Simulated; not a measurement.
Input:

Input:
```yaml
crystal:
  lattice:
    - [3.2127930265, 0.0, 0.0]
    - [-1.6063965132, 2.782360378, 0.0]
    - [0.0, 0.0, 5.1297582782]
  atoms:
    - { symbol: Mg, position: [0.3333333333, 0.6666666667, 0.25] }
    - { symbol: Mg, position: [0.6666666667, 0.3333333333, 0.75] }
kpoints:
  mp_grid: { grid: [15, 15, 8] }
basis: { xc_grid: 2 }
hamiltonian:
  xc: pbe
  pseudopotentials: { kind: paw }
scf:
  occupations: { method: gaussian, width: 0.1 }
relax:
  f_tol: 0.01
  max_steps: 60
  cell: { stress_tol: 0.008 }
output: { eigenvalues: true }
```

Output (shortened):

```
Pseudopotential: Mg, paw, valence charge 10
Functional definition: PBE
Crystal: 2 atoms, lattice volume = 45.856 Å³
Basis set: ecut = 420 eV, 905 PW (Γ), exchange–correlation on 48×48×72 points (8 copies of the dense FFT grid, shifted against one another)
Bands: 14, of which v1, the nominal top of the filled ones, is band 10 counted from 1 (9 counted from 0)
Symmetry: 24 space group operations
Space group: P63/mmc (ITA 194), of the structure as read, at distance tolerance 3.6e-5 Å
k-points: 135 of 1800
SCF iter   1: F=—  HF=-3847.607617 eV  |F-HF|=—  |Δ(HF+E_count)|=         —  Δρ=9.80e-4  dr2=5.32e-4  ethr=1.77e-3  ⟨swp⟩=5.0  Hψ=9476  notcnv=0
preconditioner: auto → none
SCF iter   2: F=—  HF=-3847.607230 eV  |F-HF|=—  |Δ(HF+E_count)|=   3.87e-4  Δρ=6.55e-4  dr2=2.43e-4  ethr=2.66e-6  ⟨swp⟩=2.1  Hψ=3955  notcnv=0
SCF iter   3: F=—  HF=-3847.607244 eV  |F-HF|=—  |Δ(HF+E_count)|=   1.40e-5  Δρ=2.94e-4  dr2=1.97e-5  ethr=1.21e-6  ⟨swp⟩=2.0  Hψ=3240  notcnv=0
SCF iter   4: F=—  HF=-3847.607230 eV  |F-HF|=—  |Δ(HF+E_count)|=   1.43e-5  Δρ=1.11e-4  dr2=2.46e-6  ethr=9.85e-8  ⟨swp⟩=2.0  Hψ=2999  notcnv=0
iter 5 did not close the SCF: its close was put off for the readings that it lacked (scf_convergence_deferred on its scf_iter line)
SCF iter   5: F=-3847.607228 eV  HF=-3847.607228 eV  |F-HF|=2.09e-9  |Δ(HF+E_count)|=   2.37e-6  Δρ=7.97e-6  dr2=1.08e-8  ethr=1.23e-8  ⟨swp⟩=2.0  Hψ=3101  notcnv=0
SCF iter   6: F=-3847.607228 eV  HF=-3847.607228 eV  |F-HF|=5.81e-9  |Δ(HF+E_count)|=   6.56e-9  Δρ=4.56e-6  dr2=3.87e-9  ethr=5.42e-11  ⟨swp⟩=2.1  Hψ=5986  notcnv=0
SCF 1 converged in 6 iterations: F = -3847.607228 eV  dr2 = 3.87e-9
relax step   1: F+E_penalty+E_count = -3847.60722784 eV  Δ(F+E_penalty+E_count) = +0.000e0 eV  max|allowed force component| = 1.156e-17 eV/Å  Δτ_max = 0.0000 Å  P = +0.018 GPa  Ω = 45.856 Å³  (6 SCF iters, dr2 threshold 1.00e-7 eV, accepted)
Crystal: 2 atoms, lattice volume = 45.873 Å³
iter 1 solved again at ethr=2.08e-9 eV; its pass at ethr=3.10e-3 eV (dr2=4.15e-7 eV) is discarded
SCF iter   1: F=—  HF=-3847.607260 eV  |F-HF|=—  |Δ(HF+E_count)|=         —  Δρ=2.65e-5  dr2=4.66e-7  ethr=2.08e-9  ⟨swp⟩=3.6  Hψ=14250  notcnv=0
preconditioner: auto → none
SCF iter   2: F=—  HF=-3847.607262 eV  |F-HF|=—  |Δ(HF+E_count)|=   1.64e-6  Δρ=1.13e-5  dr2=8.39e-8  ethr=2.08e-9  ⟨swp⟩=2.0  Hψ=2146  notcnv=0
SCF iter   3: F=-3847.607262 eV  HF=-3847.607262 eV  |F-HF|=9.41e-11  |Δ(HF+E_count)|=   2.50e-8  Δρ=7.95e-7  dr2=1.47e-10  ethr=1.69e-10  ⟨swp⟩=4.2  Hψ=5824  notcnv=0
SCF 2 converged in 3 iterations: F = -3847.607262 eV  dr2 = 1.47e-10
relax step   2: F+E_penalty+E_count = -3847.60726172 eV  Δ(F+E_penalty+E_count) = -3.389e-5 eV  max|allowed force component| = 3.701e-17 eV/Å  Δτ_max = 0.0000 Å  P = +0.003 GPa  Ω = 45.873 Å³  energy of the carried Pulay correction = -3.133e-7 eV  (3 SCF …
Crystal: 2 atoms, lattice volume = 45.870 Å³
iter 1 solved again at ethr=1.30e-9 eV; its pass at ethr=3.10e-3 eV (dr2=2.60e-7 eV) is discarded
SCF iter   1: F=—  HF=-3847.607267 eV  |F-HF|=—  |Δ(HF+E_count)|=         —  Δρ=2.10e-5  dr2=2.89e-7  ethr=1.30e-9  ⟨swp⟩=3.5  Hψ=14362  notcnv=0
preconditioner: auto → none
SCF iter   2: F=—  HF=-3847.607270 eV  |F-HF|=—  |Δ(HF+E_count)|=   2.94e-6  Δρ=8.91e-6  dr2=5.03e-8  ethr=1.30e-9  ⟨swp⟩=2.0  Hψ=2155  notcnv=0
SCF iter   3: F=-3847.607270 eV  HF=-3847.607270 eV  |F-HF|=1.68e-11  |Δ(HF+E_count)|=   1.42e-8  Δρ=6.01e-7  dr2=8.03e-11  ethr=2.99e-11  ⟨swp⟩=3.8  Hψ=7279  notcnv=0
SCF 3 converged in 3 iterations: F = -3847.607270 eV  dr2 = 8.03e-11
relax step   3: F+E_penalty+E_count = -3847.60727024 eV  Δ(F+E_penalty+E_count) = -8.516e-6 eV  max|allowed force component| = 4.626e-17 eV/Å  Δτ_max = 0.0000 Å  P = +0.005 GPa  Ω = 45.870 Å³  energy of the carried Pulay correction = -2.417e-7 eV  (3 SCF …
Crystal: 2 atoms, lattice volume = 45.870 Å³
iter 1 solved again at ethr=2.54e-8 eV; its pass at ethr=3.10e-3 eV (dr2=5.09e-6 eV) is discarded
SCF iter   1: F=—  HF=-3847.607268 eV  |F-HF|=—  |Δ(HF+E_count)|=         —  Δρ=1.76e-6  dr2=5.17e-10  ethr=2.54e-8  ⟨swp⟩=3.7  Hψ=15169  notcnv=0
preconditioner: auto → none
SCF iter   2: F=—  HF=-3847.607270 eV  |F-HF|=—  |Δ(HF+E_count)|=   2.87e-6  Δρ=4.75e-7  dr2=4.02e-11  ethr=2.58e-12  ⟨swp⟩=3.1  Hψ=3971  notcnv=0
SCF iter   3: F=—  HF=-3847.607270 eV  |F-HF|=—  |Δ(HF+E_count)|=  5.46e-11  Δρ=2.75e-7  dr2=1.31e-11  ethr=2.01e-13 (applied; sched 1.00e-12)  ⟨swp⟩=2.0  Hψ=3250  notcnv=0
SCF iter   4: F=-3847.607270 eV  HF=-3847.607270 eV  |F-HF|=1.82e-12  |Δ(HF+E_count)|=  3.41e-11  Δρ=1.50e-8  dr2=4.21e-14  ethr=1.00e-12  ⟨swp⟩=3.0  Hψ=7378  notcnv=0
SCF 4 converged in 4 iterations: F = -3847.607270 eV  dr2 = 4.21e-14
relax step   4: F+E_penalty+E_count = -3847.60727039 eV  Δ(F+E_penalty+E_count) = -1.487e-7 eV  max|allowed force component| = 3.701e-17 eV/Å  Δτ_max = 0.0000 Å  P = +0.005 GPa  Ω = 45.870 Å³  stress off target by 6.75e-3 GPa  SCF on the basis re-selected at …
basis re-selected at this cell: Δ(F+E_penalty+E_count) = -1.487e-7 eV, ΔP =  0.000 GPa vs the last step
the relaxation is at rest under the 24 symmetry operations that the run kept from its start: a minimum is not shown …
SCF converged after 4 iterations
Stability not checked: this state was not tested for a lower state beside it, because too few of the mixer's solves of this state at the end of the SCF gave a …
Free energy (F): -3847.607270 eV
Harris-Foulkes:  -3847.607270 eV  (|F-HF|=1.82e-12)
Internal energy: -3847.602394 eV  (E = F + TS)
E sigma→0 (E₀):  -3847.604832 eV
Entropy (-TS):   -0.004876 eV (-2.438 meV/atom)
Fermi energy:    5.658220 eV
--- Per-component energies (eV) ---
  E_band       = -714.764396
  E_kinetic    = 149.669462
  E_local      = -3240.206711  (includes V_loc(G=0)·N_el)
  E_nonlocal   = 191.359260
  E_hartree    = 1157.121476
  E_xc         = -56.830011
  E_vxc        = -73.311879  (∫ρ·V_xc dr)
  E_paw        = -585.033986  (= ΣΔE_a)
  E_vpaw       = -56.517475  (= ΣTr[D̂ρ^β])
  E_aug_tail   = -0.000007  (compensation charges beyond the density's cutoff)
  E_ewald      = -1463.681877
  E_smearing   = -0.004876  (= −TS)
  E_closure    =  0.000000  (closes the sum)
  Σ components = -3847.607270   (vs F -3847.607270, Δ=0.00e0)
  [band-id]    e_kinetic+e_local+e_nonlocal+2·e_hartree+e_vxc+e_vpaw+e_augmentation_tail = -714.764396   (vs E_band -714.764396, Δ=1.86e-8)
--- Forces (eV/Å), atoms counted from 1 ---
  atom   1  Mg     0.00000000     0.00000000     0.00000000
  atom   2  Mg     0.00000000     0.00000000     0.00000000
  max |Σ_I F_I| component: 4.63e-18 eV/Å
--- Stress (GPa, compression-positive) ---
        0.006746       0.000000       0.000000
        0.000000       0.006746       0.000000
        0.000000       0.000000       0.001217
  P = ⅓ Tr σ = 0.0049 GPa (0.049 kbar)
--- Band table (eV; the first three rows and the last of 135) ---
  k-point 0: bands = ["-70.3403", "-70.3371", "-37.1113", "-37.0824", "-37.0824", "-37.0775", "-37.0771", "-37.0771", "-1.2766", "4.0513", "4.5451", "16.4490", "16.4490", "16.5400"]
  k-point 1: bands = ["-70.3401", "-70.3372", "-37.1101", "-37.0822", "-37.0822", "-37.0788", "-37.0773", "-37.0773", "-1.1870", "2.9973", "5.7528", "16.5198", "16.5198", "16.6006"]
  k-point 2: bands = ["-70.3398", "-70.3376", "-37.1064", "-37.0825", "-37.0817", "-37.0817", "-37.0779", "-37.0779", "-0.9189", "1.8879", "7.3230", "14.9196", "16.7247", "16.7247"]
  k-point 134: bands = ["-70.3367", "-70.3367", "-37.1035", "-37.1035", "-37.0956", "-37.0956", "-37.0835", "-37.0835", "5.8280", "5.8280", "6.3190", "6.3190", "7.1614", "7.1614"]
--- Relaxed structure (3 steps of the walk, 3 accepted, 1 SCFs on fresh bases) ---
  F+E_penalty+E_count = -3847.60727039 eV   max|allowed force component| = 3.701e-17 eV/Å   (the final SCF, on the basis selected at the relaxed cell)
  cell:  # Å, volume = 45.8705 Å³
    - [3.209917331276163, -2.884164830630475e-11, 0.0]
    - [-1.6049586656131036, 2.7798699529475277, 0.0]
    - [0.0, 0.0, 5.140611920129658]
  atoms:
    - { symbol: Mg, position: [0.33333333333333326, 0.6666666666666665, 0.24999999999999997] }
    - { symbol: Mg, position: [0.6666666666666665, 0.33333333333333326, 0.7499999999999998] }
```

Cost: very roughly 11 core-seconds on shared cores.

Space group P6_3/mmc (hcp (Mg type)). The PBE relaxation kept the symmetry of its start.

Potentials: the later of the program's two PAW sets.

The program is a plane-wave DFT code.
